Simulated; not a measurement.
Here is the system:

AlFe3:
```
CELL_PARAMETERS angstrom
      3.64341     0.00000     0.00000
      0.00000     3.64341     0.00000
      0.00000     0.00000     3.64341
ATOMIC_POSITIONS crystal
  Al 0.00000 0.00000 0.00000
  Fe 0.00000 0.50000 0.50000
  Fe 0.50000 0.00000 0.50000
  Fe 0.50000 0.50000 0.00000
```
The run is spin-polarised.

This is the r²SCAN-relaxed structure.

All from r²SCAN in a plane-wave PAW code, unless another level is named. Predict the magnetic order.

ferromagnetic.

Space group Pm-3m (Cu3Au type). The first step of the workflow began from a Materials Project structure, measured or hypothetical; the Crystallography Open Database copy checked does not list it. With Al and Fe taken as one species the cell has the higher symmetry Fm-3m, so it may be an ordered model of a mixed-site phase. Whether it is the stable phase at ambient conditions was not checked. The cell was relaxed with r²SCAN under the symmetry of its start; its stability against distortions is not shown here. Spin order of the final state: ferromagnetic, chosen from 4 collinear starts compared on coarse meshes (ties went to the first, and starts can fall back to one state), not a proven ground state. Other orbital occupations within this spin state were not tried. For itinerant 3d metals, meta-GGAs of the SCAN family and hybrids are commonly reported to give too large moments.

Potentials: the later of the program's two PAW sets.
